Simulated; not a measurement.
Bulk modulus by a P(V) fit from LDA minus that from r²SCAN (% of the latter), each on its own relaxed cell (plane waves, PAW; no spin–orbit coupling, no Hubbard U), over 12 phases of the class «elements»: what sign and size do you expect?

Mean 13 %, median 6 %, mean absolute 14 %; eight in ten lie between 1 and 25 %, and 92 % are above zero.

Some cases that may be named, with their rank among the 12 from the lowest: Al, fcc (Cu type) -10 % (rank 1); Ge, diamond 1 % (rank 2); Be, bcc (W type) 6 % (rank 6); Zr, hcp (Mg type) 7 % (rank 7); Au, fcc (Cu type) 26 % (rank 11); Sb, A7 (α-As type) 71 % (rank 12).

The phases are those computed here (of each formula those with measured values and the lowest at some level), not a balanced benchmark, and neither functional is the truth. Pairs that end in unlike spin orders or unlike minima (c/a over 6 % apart, 30 % for weakly bound crystals), magnets with 4f shells, solids of gases and phases set aside for tests are left out.

Not the usual ambient phase: Be, bcc (W type). All cells were relaxed under the symmetry of their starts (and spin orders); stability against distortions was not tested throughout. Named crystals with no word on spin ran without spin polarisation. Spin–orbit coupling is left out wherever it is not named.

Potentials: the earlier of the program's two PAW sets. The files were generated under PBE; for other functionals the program regenerates the frozen cores, and for LDA and PBEsol the local potential too.

The program is a plane-wave DFT code.
